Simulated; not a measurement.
TaS2:
Space group P6₃/mmc (No. 194); a = b = 3.271 Å, c = 12.957 Å, α = β = 90.00°, γ = 120.00°

```json
[
 {"atom": "Ta", "site": "2d", "symmetry": "-6m2", "x": "0.6667", "y": "0.3333", "z": "0.2500"},
 {"atom": "S", "site": "4e", "symmetry": "3m.", "x": "0.0000", "y": "0.0000", "z": "0.1303"}
]
```

Relaxed at zero pressure with plane-wave PAW LDA.

### Question
The volume is lowered by 3 % and shape and atoms relax at that volume. What pressure results, and how do the axes share the change?

### Answer
1.1 GPa; a -0.4 %, b -0.4 %, c -2.2 %; the energy rises by 2 meV/atom.

### Question
Give the new structure.

### Answer

Space group P6₃/mmc (No. 194); a = b = 3.258 Å, c = 12.669 Å, α = β = 90.00°, γ = 120.00°

```json
[
 {"atom": "Ta", "site": "2d", "symmetry": "-6m2", "x": "0.6667", "y": "0.3333", "z": "0.2500"},
 {"atom": "S", "site": "4e", "symmetry": "3m.", "x": "0.0000", "y": "0.0000", "z": "0.1274"}
]
```

The phase is kept; no other phase was compared at this pressure.

Space group P6_3/mmc. The workflow started from a Materials Project entry (that database holds measured and hypothetical structures alike); the Crystallography Open Database files this formula in space group No. 194, but the cells were not matched. It is not the phase usual at ambient conditions (space group No. 164). Symmetry was held in the LDA relaxation; whether a distortion lowers the energy is not shown. No spin polarisation was allowed. A crystal of weakly bound layers computed without a dispersion correction: the cell and the soft elastic constants depend strongly on that. Spin–orbit coupling is left out wherever it is not named.

Potentials: the later of the program's two PAW sets.
